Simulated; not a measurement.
Ti₃Cl₂N₂:
```
CELL_PARAMETERS angstrom
      3.18762     0.00000     0.00000
     -1.59381     2.76056     0.00000
      0.00000     0.00000    42.00000
ATOMIC_POSITIONS crystal
  Cl 0.00000 0.00000 0.40735
  Ti 0.33333 0.66667 0.44854
  N  0.66667 0.33333 0.47035
  Ti 0.00000 0.00000 0.50000
  N  0.33333 0.66667 0.52965
  Ti 0.66667 0.33333 0.55146
  Cl 0.00000 0.00000 0.59265
```
The layer is periodic in x and y and isolated along z.

Relaxed with PBE.

**Question.** All from PBE in a plane-wave PAW code, unless another level is named. Give the electronic character.

**Answer.** metallic.

**Question.** Predict the work function.

**Answer.** 4.24 eV.

Space group P-3m1 (M3X2T2 MXene-type). The layer was typed in or built on a layer type; whether it exists free-standing was not checked. The PBE relaxation kept the symmetry of its start; whether a distortion lowers the energy is not shown. The run is not spin-polarised. Without spin polarisation and U, an open-shell compound can come out a false metal.

Potentials: the later of the program's two PAW sets.
